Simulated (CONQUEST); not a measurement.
Worked example: self-consistent single point of SnTe (P1, 8 atoms in the cell; from Materials Project mp-1883, changed as shown) in CONQUEST.

Level of theory: LDA (PW92), numerical atomic orbitals double-zeta with polarisation (the shipped basis), PseudoDojo norm-conserving potentials made for LDA (CONQUEST).

The change in words: atoms moved at random. Reference geometry (Fm-3m):
```
SnTe
1.0
    6.33659     0.00000     0.00000
    0.00000     6.33659     0.00000
    0.00000     0.00000     6.33659
Sn Te
4 4
Direct
  0.00000   0.00000   0.00000
  0.00000   0.50000   0.50000
  0.50000   0.00000   0.50000
  0.50000   0.50000   0.00000
  0.50000   0.00000   0.00000
  0.50000   0.50000   0.50000
  0.00000   0.00000   0.50000
  0.00000   0.50000   0.00000
```

Reference input (self-consistent single point, DFT, LDA (PW92), numerical atomic orbitals double-zeta with polarisation (the shipped basis), PseudoDojo norm-conserving potentials made for LDA): basis = DZP; Diag.MPMeshX, Y, Z = 4 4 4; potentials = PseudoDojo norm-conserving LDA; Grid.GridCutoff = 140 Ha; DM.SolutionMethod = diagon; Diag.kT = 0.003675 Ha; Diag.GammaCentred = true; minE.SCTolerance = 1.0e-07; SC.MaxIters = 100; SC.LinearMixingFactor = 0.5; AtomMove.TypeOfRun = static. This run's input differs from it in these lines:

```diff
@@ -32,10 +32,10 @@
 8
-    0.000000000     0.000000000     0.000000000  1 T T T
-    0.000000000     0.500000000     0.500000000  1 T T T
-    0.500000000     0.000000000     0.500000000  1 T T T
-    0.500000000     0.500000000     0.000000000  1 T T T
-    0.500000000     0.000000000     0.000000000  2 T T T
-    0.500000000     0.500000000     0.500000000  2 T T T
-    0.000000000     0.000000000     0.500000000  2 T T T
-    0.000000000     0.500000000     0.000000000  2 T T T
+    0.998410000     0.998201000     0.991173000  1 T T T
+    0.997334000     0.508704000     0.504144000  1 T T T
+    0.503451000     0.004267000     0.497345000  1 T T T
+    0.503589000     0.497592000     0.992039000  1 T T T
+    0.496373000     0.992641000     0.998305000  2 T T T
+    0.492729000     0.496978000     0.508180000  2 T T T
+    0.004790000     0.000218000     0.493909000  2 T T T
+    0.003324000     0.501398000     0.014906000  2 T T T
```

The program printed (abridged):

```
    new_SC_potl: Starting.  Tolerance:  0.10000E-06

    PulayMixSC: Starting Pulay mixing, A_up =  0.500 A_dn =  0.500
    PulayMixSC: Spin non-polarised calculation.
          Harris-Foulkes Energy            :      -732.848740746621843 Ha
          GroundState Energy (E-(1/2)TS)   :      -732.849096550237505 Ha
          Free Energy (E-TS)               :      -732.849452353853167 Ha
          DFT Total Energy                 :      -732.809519610745156 Ha
          Total number of electrons        :       120.000000000001023
    PulayMixSC: Pulay iteration     1 residual:              0.62029E-03
   [... lines left out ...]
          Total number of electrons        :       120.000165480278199
    PulayMixSC: Pulay iteration     8 residual:              0.15233E-06
          Harris-Foulkes Energy            :      -732.826897499197457 Ha
          GroundState Energy (E-(1/2)TS)   :      -732.827309481408065 Ha
          Free Energy (E-TS)               :      -732.827721463618673 Ha
          DFT Total Energy                 :      -732.826897498932340 Ha
          Total number of electrons        :       120.000165784583430
    PulayMixSC: Pulay iteration     9 residual:              0.32507E-07
    PulayMixSC: Reached SCF tolerance of  0.32507E-07 after      9 iterations
      | Number of electrons      =       120.000166
      |* band energy as 2Tr[K.H] =      -112.613906441087181 Ha
      |  screened ion-ion energy =      -548.889401036315235 Ha
      |  Ha correction           =         2.235776087456186 Ha
      |  XC correction           =       -73.559367553322616 Ha
      | GS Energy as E-(1/2)TS   =      -732.827309481408065 Ha
      | Free Energy as E-TS      =      -732.827721463618673 Ha
      |* Harris-Foulkes energy   =      -732.826897499197457 Ha
      |* DFT total energy        =      -732.826897498932340 Ha
      |  estimated accuracy      =        -0.000000000265118 Ha

    force: Forces on atoms (Ha/a0)
    force:  Atom   X              Y              Z
   [... lines left out ...]
    force:     8  -0.0005985816  -0.0010802678  -0.0020865646

    force: Maximum force :        0.00208656(Ha/a0) on atom         8 in z direction
    force: Force Residual:        0.00152682 Ha/a0
    force: Total stress:          1.95613510     1.90095344     1.74834442 GPa
    force: Average pressure:     -1.86847765 GPa

    force: Finished force
    get_E_and_F: Change in energy during last step of electronic optimisation: -0.32407E-06
```

The run converged in 9 iterations. CONQUEST prints the stress tensor with tension positive. Against the reference run the free energy goes up by 1.6 meV/atom and the pressure goes from -2.05 to -1.87 GPa.

Spin-orbit coupling is left out, which matters for bands and gaps with elements this heavy. The program uses no crystal symmetry, so grid and mesh can part values that symmetry would make equal. The atom-centred basis is finite, which shifts total energies, pressures and forces against plane waves. The structure comes from a collection of computed structures, made at another level of theory; the collection holds predicted forms beside known ones. Its lattice was then scaled. No clean gap shows at this smearing width and mesh (spacing up to 0.25 Å⁻¹); the mesh is coarse for partly filled bands, so the values carry mesh errors. Semi-local functionals can close small gaps.

Cost on one core: roughly 70 core-seconds.
